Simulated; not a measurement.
Input file for the program:

Input:
```yaml
crystal:
  lattice:
    - [0.0, 2.2735698353, 2.2735698353]
    - [2.2735698353, 0.0, 2.2735698353]
    - [2.2735698353, 2.2735698353, 0.0]
  atoms:
    - { symbol: Nb, position: [0.0, 0.0, 0.0] }
    - { symbol: H, position: [0.25, 0.25, 0.25] }
    - { symbol: H, position: [0.75, 0.75, 0.75] }
kpoints:
  mp_grid: { grid: [15, 15, 15] }
  band_path:
    path:
      - [[0.0, 0.0, 0.0], [0.5, 0.0, 0.5], [0.625, 0.25, 0.625]]  # Γ-X-U
      - [[0.375, 0.375, 0.75], [0.0, 0.0, 0.0], [0.5, 0.5, 0.5], [0.5, 0.25, 0.75], [0.5, 0.0, 0.5]]  # K-Γ-L-W-X
    npoints: 18
hamiltonian:
  xc: r2scan
  pseudopotentials: { kind: paw }
scf:
  n_extra_bands: 8
  convergence: { dr2_threshold: 0.0000000001 }
  occupations: { method: gaussian, width: 0.05 }
checkpoint: { write: metal.run }
output:
  forces: true
  stress: true
  eigenvalues: true
  cutoff_correction: 700 eV
  dos:
    e_range: [-15.0, 12.0]
    de: 0.05
    nscf_kmesh: { grid: [24, 24, 24] }
    projected: { site_lists: { cell: [H, Nb] } }
```

Output (shortened):

```
Pseudopotential: Nb, paw, valence charge 13
Pseudopotential: H, paw, valence charge 1
Functional definition: r2SCAN
Crystal: 3 atoms, lattice volume = 23.505 Å³
Basis set: ecut = 500 eV, 609 PW (Γ), exchange–correlation on 96×96×96 points (64 copies of the dense FFT grid, shifted against one another)
Bands: 16, of which v1, the nominal top of the filled ones, is band 8 counted from 1 (7 counted from 0)
Symmetry: 48 space group operations
Space group: Fm-3m (ITA 225), of the structure as read, at distance tolerance 2.9e-5 Å
k-points: 120 of 3375
SCF iter   1: F=—  HF=-4596.339445 eV  |F-HF|=—  |Δ(HF+E_count)|=         —  Δρ=8.38e-3  dr2=9.22e-3  dr2_τ=1.96e-2  ethr=1.77e-3  ⟨swp⟩=5.6  Hψ=10855  notcnv=0  defer=71
preconditioner: auto → none
SCF iter   2: F=—  HF=-4596.332743 eV  |F-HF|=—  |Δ(HF+E_count)|=   6.70e-3  Δρ=4.94e-3  dr2=3.06e-3  dr2_τ=1.67e-4  ethr=6.15e-5  ⟨swp⟩=2.0  Hψ=4062  notcnv=0  defer=236
SCF iter   3: F=—  HF=-4596.332444 eV  |F-HF|=—  |Δ(HF+E_count)|=   2.99e-4  Δρ=9.68e-4  dr2=1.70e-4  dr2_τ=1.22e-5  ethr=2.04e-5  ⟨swp⟩=2.7  Hψ=3084  notcnv=0  defer=236
SCF iter   4: F=—  HF=-4596.332439 eV  |F-HF|=—  |Δ(HF+E_count)|=   5.29e-6  Δρ=2.54e-4  dr2=7.90e-6  dr2_τ=6.72e-7  ethr=1.13e-6  ⟨swp⟩=2.0  Hψ=1990  notcnv=0  defer=236
SCF iter   5: F=—  HF=-4596.332451 eV  |F-HF|=—  |Δ(HF+E_count)|=   1.18e-5  Δρ=4.50e-5  dr2=2.50e-7  dr2_τ=2.67e-8  ethr=5.27e-8  ⟨swp⟩=2.7  Hψ=2497  notcnv=0  defer=236
SCF iter   6: F=—  HF=-4596.332451 eV  |F-HF|=—  |Δ(HF+E_count)|=   2.57e-7  Δρ=1.40e-5  dr2=4.50e-8  dr2_τ=6.49e-9  ethr=1.67e-9  ⟨swp⟩=2.0  Hψ=2475  notcnv=0  defer=236
SCF iter   7: F=—  HF=-4596.332451 eV  |F-HF|=—  |Δ(HF+E_count)|=   8.95e-9  Δρ=2.63e-6  dr2=9.13e-10  dr2_τ=5.46e-11  ethr=3.00e-10  ⟨swp⟩=2.2  Hψ=2190  notcnv=0  defer=236
SCF iter   8: F=—  HF=-4596.332451 eV  |F-HF|=—  |Δ(HF+E_count)|=   2.26e-9  Δρ=9.90e-7  dr2=1.17e-10  dr2_τ=1.09e-11  ethr=1.00e-12  ⟨swp⟩=9.5  Hψ=7982  notcnv=0
SCF iter   9: F=-4596.332451 eV  HF=-4596.332451 eV  |F-HF|=9.09e-13  |Δ(HF+E_count)|=  8.82e-11  Δρ=2.27e-7  dr2=6.43e-12  dr2_τ=1.85e-13  ethr=1.00e-12  ⟨swp⟩=4.0  Hψ=4647  notcnv=0
SCF 1 converged in 9 iterations: F = -4596.332451 eV  dr2 = 6.43e-12
NSCF: frozen V_eff on 110 k-points
NSCF: frozen V_eff on 413 k-points
SCF converged after 9 iterations
Free energy (F): -4596.332451 eV
Harris-Foulkes:  -4596.332451 eV  (|F-HF|=9.09e-13)
Internal energy: -4596.330773 eV  (E = F + TS)
E sigma→0 (E₀):  -4596.331612 eV
Entropy (-TS):   -0.001678 eV (-0.559 meV/atom)
Estimated correction to a cutoff of 700 eV: -0.003798 eV
Fermi energy:    15.457648 eV
--- Per-component energies (eV) ---
  E_band       = -113.560146
  E_kinetic    = 423.281826
  E_local      = -798.945833  (includes V_loc(G=0)·N_el)
  E_nonlocal   = 122.242467
  E_hartree    = 248.364992
  E_xc         = -188.964239
  E_vxc        = -263.636359  (∫ρ·V_xc dr)
  E_paw        = -3091.254680  (= ΣΔE_a)
  E_vpaw       = -109.300739  (= ΣTr[D̂ρ^β])
  E_aug_tail   = -0.000917  (compensation charges beyond the density's cutoff)
  E_vtau       = 16.069420  (kinetic-family band-sum trace: ∫τ·v_τ [+ j·A + Jᵃ·Aᵃ] dr)
  E_ewald      = -1310.861958
  E_core_change = -0.192431  (= ΣΔE_core)
  E_smearing   = -0.001678  (= −TS)
  E_closure    = 0.000000  (closes the sum)
  Σ components = -4596.332451   (vs F -4596.332451, Δ=0.00e0)
  [band-id]    e_kinetic+e_local+e_nonlocal+2·e_hartree+e_vxc+e_vpaw+e_augmentation_tail+e_vtau = -113.560150   (vs E_band -113.560146, Δ=-4.33e-6)
--- Forces (eV/Å), atoms counted from 1 ---
  atom   1  Nb     0.00000000     0.00000000     0.00000000
  atom   2  H      0.00000000     0.00000000     0.00000000
  atom   3  H      0.00000000     0.00000000     0.00000000
  max |Σ_I F_I| component: 1.16e-18 eV/Å
--- Stress (GPa, compression-positive) ---
       -0.027589       0.000000       0.000000
        0.000000      -0.027589       0.000000
        0.000000       0.000000      -0.027589
  P = ⅓ Tr σ = -0.0276 GPa (-0.276 kbar)
--- Band table (eV; the first three rows and the last of 120) ---
  k-point 0: bands = ["-41.8925", "-16.9242", "-16.9242", "-16.9242", "4.0314", "13.8745", "14.0209", "14.0209", "14.0209", "16.7784", "16.7784", "28.3015", "29.4763", "29.4763", "29.4763", "38.3716"]
  k-point 1: bands = ["-41.8883", "-16.9584", "-16.9283", "-16.9283", "4.1596", "12.5635", "14.0868", "14.0868", "15.4879", "16.7230", "16.7230", "27.1229", "29.7270", "29.7270", "30.7494", "36.9394"]
  k-point 2: bands = ["-41.8766", "-17.0542", "-16.9398", "-16.9398", "4.5248", "11.3844", "14.2550", "14.2550", "16.6087", "16.6087", "17.1120", "25.7511", "30.4411", "30.4411", "31.7295", "35.5961"]
  k-point 119: bands = ["-41.7638", "-17.4405", "-17.3999", "-17.1714", "8.3079", "8.5994", "12.0941", "15.8632", "18.3267", "20.4541", "20.5739", "22.5309", "25.5169", "29.0575", "29.9746", "35.3605"]
```

Cost: roughly 16 core-seconds on shared cores.

The workflow started from a Materials Project entry (that database holds measured and hypothetical structures alike); the Crystallography Open Database files this formula in space group No. 225, but the cells were not matched. Whether it is the stable phase at ambient conditions was not checked. The r²SCAN relaxation kept the symmetry of its start; its stability against distortions is not shown here. No spin polarisation was allowed. Spin–orbit coupling is left out wherever it is not named.

Potentials: the later of the program's two PAW sets.

The program is a plane-wave DFT code.
